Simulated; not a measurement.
# Ti2O under compression: one row to predict

The cell was found from a proposed guess, not taken from experiment.

These are results of an electronic-structure code, DFT PBE, scalar-relativistic, plane waves, PAW, not measurements. Settings of the last relaxation (12-atom cell): 420 eV, 6×6×6 k points, Gaussian smearing of 0.10 eV, no spin polarisation.

```yaml
crystal:
  lattice:
    - [4.79071, 0.00000, 0.00000]
    - [0.00000, 6.00282, 0.00000]
    - [0.00000, 0.00000, 5.10629]
  atoms:
    - { symbol: Ti, position: [0.75940, 0.12501, 0.41771] }
    - { symbol: Ti, position: [0.24060, 0.12501, 0.08229] }
    - { symbol: Ti, position: [0.75940, 0.87499, 0.91771] }
    - { symbol: Ti, position: [0.24060, 0.87499, 0.58229] }
    - { symbol: Ti, position: [0.25940, 0.37499, 0.58229] }
    - { symbol: Ti, position: [0.74060, 0.37499, 0.91771] }
    - { symbol: Ti, position: [0.74060, 0.62501, 0.41771] }
    - { symbol: Ti, position: [0.25940, 0.62501, 0.08229] }
    - { symbol: O, position: [0.50000, 0.11923, 0.75000] }
    - { symbol: O, position: [0.50000, 0.88077, 0.25000] }
    - { symbol: O, position: [0.00000, 0.38077, 0.25000] }
    - { symbol: O, position: [0.00000, 0.61923, 0.75000] }
```

The cell was set to several volumes, with shape and atoms relaxed at each where symmetry leaves them free. Pressure is positive in compression, and energies count from the lowest row. No row has a gap on its mesh.

```csv
row,V (Å³/atom),P (GPa),ΔE (meV/atom)
1,10.769,30.79,126.1
2,11.136,?,?
3,11.503,12.97,28.1
4,11.870,5.97,6.6
5,12.237,0.01,0.0
6,12.604,-5.09,6.0
7,12.971,-9.43,22.8
8,13.461,-14.24,59.3
```

Question: Find B = −V·ΔP/ΔV from rows 4 and 6 and from rows 1 and 3, and from the two its slope B′ and its value B0 at zero pressure.

Answer: Rows 4 and 6 give −(11.870 + 12.604)/2 × (-5.09 − (5.97))/(12.604 − 11.870) = 184.4 GPa at a mean pressure of 0.44 GPa. Rows 1 and 3 give −(10.769 + 11.503)/2 × (12.97 − (30.79))/(11.503 − 10.769) = 270.4 GPa at a mean pressure of 21.88 GPa. So B′ = (270.4 − 184.4)/(21.88 − (0.44)) = 4.01 and B0 = 184.4 − 4.01 × (0.44) = 182.6 GPa. A third-order Birch–Murnaghan fit to all the energies gives B0 = 183.4 GPa and B′ = 4.3.

Question: Estimate the pressure and energy of row 2.

Answer: From row 5, V0 = 12.237 × (1 + (0.01)/182.6) = 12.238 Å³/atom. Murnaghan's form P = (B0/B′)·[(V0/V)^B′ − 1] gives (182.6/4.01) × [(12.238/11.136)^4.01 − 1] = 20.94 GPa; the computed pressure is 21.17 GPa, so the estimate is off by -0.23 GPa. The work of compression from row 3, with the mean of the two pressures, gives ΔE = 28.1 + (20.94 + 12.97)/2 × (11.503 − 11.136)/160.2 × 1000 = 66.9 meV/atom (1 eV/Å³ = 160.2 GPa); the computed value is 66.9 meV/atom.

All volumes keep the k mesh of the relaxed cell. A later test with randomly moved atoms came back to the same energy, though modes that don't fit the test's cell weren't probed.

Wall times with 12 atoms in the input, where recorded: PBE fixed-volume relaxation (7 runs), 3.2 to 4.3 min each; PBE cell relaxation (2 runs), 2.2 to 5.5 min each. They ran on one thread of Arm Neoverse V2. Launch command: `dft run input.yaml --threads 1 --pin off --max-ram 2560MiB --backend cpu --events-out ev --progress --plain --runs-dir out`. This isn't a like-for-like benchmark. The hosts were shared, and the program was a development build.
